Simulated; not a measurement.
CsSnBr₃:
```xyz
5
Lattice="5.8719 0.0000 0.0000 0.0000 5.8719 0.0000 0.0000 0.0000 5.8719" Properties=species:S:1:pos:R:3 pbc="T T T"
Cs     0.0000     0.0000     0.0000
Sn     2.9360     2.9360     2.9360
Br     0.0000     2.9360     2.9360
Br     2.9360     2.9360     0.0000
Br     2.9360     0.0000     2.9360
```

Relaxed with HSE06. Special points in fractions of this cell's reciprocal vectors: Γ (0.000, 0.000, 0.000); X (0.000, 0.500, 0.000); M (0.500, 0.500, 0.000); R (0.500, 0.500, 0.500).

Problem. List the band energies nearest the valence-band maximum at these points for plane-wave PAW HSE06.

Solution. In eV from the valence-band maximum; about four levels below and three above (degenerate sets whole), none deeper than 8.9 eV; points with the same levels are listed once.

```json
[
 {"k": "Γ", "below": "-3.48 -3.48 -3.48 -3.32 -3.32 -3.32", "above": "2.89 3.98 3.98"},
 {"k": "X", "below": "-3.60 -3.45 -3.45 -2.21", "above": "2.04 4.36 4.97"},
 {"k": "M", "below": "-3.73 -3.73 -3.71 -2.97 -1.07", "above": "1.56 1.56 4.64"},
 {"k": "R", "below": "-2.96 -2.96 -2.96 0.00", "above": "1.03 1.03 1.03"}
]
```

Space group Pm-3m (cubic perovskite). Symmetry was held in the HSE06 relaxation. The volume grew by 18 % from the generated starting cell, over a PBEsol relaxation and then the HSE06 one. The hybrid was solved on a coarse mesh, the path and, where they were found, the r²SCAN edge points; its band edges are the extreme levels among these. Scalar-relativistic: spin–orbit coupling is off unless named, which matters more the heavier the elements.

Potentials: the later of the program's two PAW sets.
